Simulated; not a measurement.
## Mg, first-principles data

Mg:
```cif
data_Mg6
_chemical_formula_sum 'Mg6'
_space_group_name_H-M_alt 'P 1'
_space_group_IT_number 1
_cell_length_a 5.82831
_cell_length_b 5.82831
_cell_length_c 5.82831
_cell_angle_alpha 60.000
_cell_angle_beta 60.000
_cell_angle_gamma 60.000
loop_
_space_group_symop_operation_xyz
  'x, y, z'
loop_
_atom_site_label
_atom_site_type_symbol
_atom_site_fract_x
_atom_site_fract_y
_atom_site_fract_z
_atom_site_occupancy
Mg1 Mg 0.75000 0.75000 0.75000 1
Mg2 Mg 0.50000 0.50000 0.50000 1
Mg3 Mg 0.12500 0.62500 0.12500 1
Mg4 Mg 0.12500 0.12500 0.12500 1
Mg5 Mg 0.62500 0.12500 0.12500 1
Mg6 Mg 0.12500 0.12500 0.62500 1
```

Space group Fd-3m (No. 227); conventional cell a = b = c = 8.2425 Å, α = β = γ = 90.00°.

Method: PBEsol in a plane-wave PAW code. Structure relaxed to zero pressure with the same functional. Other levels are named where they apply.

**Cell and energy**

- Volume per atom = 23.33 Å³
- Density = 1.73 g/cm³

**Electronic structure**

* **Electronic character**: metallic (no gap)
* **Density of states at the Fermi level**: 0.36 states/eV per atom (mean over ±0.08 eV)

**Mechanics**

- Bulk modulus (Birch–Murnaghan fit) = 35.3 GPa
- Pressure derivative B′ = 4.0
- Elastic constants (relaxed ions, GPa) = C11 = 56.9, C12 = 24.5, C44 = 21.1
- Mechanical stability = stable (all eigenvalues of C positive)
- Hill bulk and shear moduli = 35.3 and 19.0 GPa
- Young's modulus = 48.3 GPa
- Poisson's ratio = 0.27
- Debye temperature from the elastic constants = 384 K

**Phonons**

* **Highest zone-centre frequency**: 384 cm^-1
* **Zone-centre stability**: no imaginary mode at Γ

The start of the workflow was typed in or built on a structure type; neither database checked (COD, Materials Project) lists it. It is not the phase usual at ambient conditions (space group No. 194). The cell was relaxed with PBEsol under the symmetry of its start. As this level gives no gap, shear constants depend on the k-mesh and smearing (Fermi–Dirac, 0.1 eV here). As this level gives no gap, phonon frequencies hold no LO–TO term and depend on the k-mesh and smearing (Fermi–Dirac, 0.1 eV here).

Potentials: the earlier of the program's two PAW sets. The files were generated under PBE; for other functionals the program regenerates the frozen cores, and for LDA and PBEsol the local potential too.
